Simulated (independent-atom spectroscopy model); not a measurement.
X-ray reflectivity of Rh / PbS / SrTiO₃

Model calculation of the specular X-ray reflectivity by Parratt recursion with Névot-Croce roughness and Henke factors; no beam divergence or background; θ is the grazing angle of incidence, not 2θ. Photon energy 8047.8 eV; layers from the top.

```csv
layer,density (g/cm³),thickness (nm),roughness of its top (nm)
Rh,11.68,44.3,0.67
PbS,6.61,5.1,0.52
SrTiO₃,5.12,substrate,0.17
```

```
θ (°)  log₁₀ R
 0.07    -0.01
 0.09    -0.01
 0.11    -0.02
 0.13    -0.02
 0.15    -0.02
 0.17    -0.03
 0.19    -0.03
 0.21    -0.04
 0.23    -0.04
 0.25    -0.05
 0.27    -0.05
 0.29    -0.06
 0.31    -0.07
 0.33    -0.07
 0.35    -0.08
 0.37    -0.10
 0.39    -0.11
 0.41    -0.14
 0.43    -0.17
 0.45    -0.25
 0.47    -0.42
 0.49    -0.63
 0.51    -0.84
 0.53    -0.92
 0.55    -1.19
 0.57    -1.18
 0.59    -1.28
 0.61    -1.57
 0.63    -1.50
 0.65    -1.50
 0.67    -1.78
 0.69    -1.91
 0.71    -1.74
 0.73    -1.82
 0.75    -2.18
 0.77    -2.19
 0.79    -1.98
 0.81    -2.07
 0.83    -2.47
 0.85    -2.50
 0.87    -2.22
 0.89    -2.26
 0.91    -2.67
 0.93    -2.87
 0.95    -2.49
 0.97    -2.44
 0.99    -2.75
 1.01    -3.22
 1.03    -2.83
 1.05    -2.63
```

The reflectivity stays below one half from 0.47° on. Away from its ends the grid shows 6 minima deeper than 0.02 in log₁₀ R, and log₁₀ R is -2.6 at 1.05°.
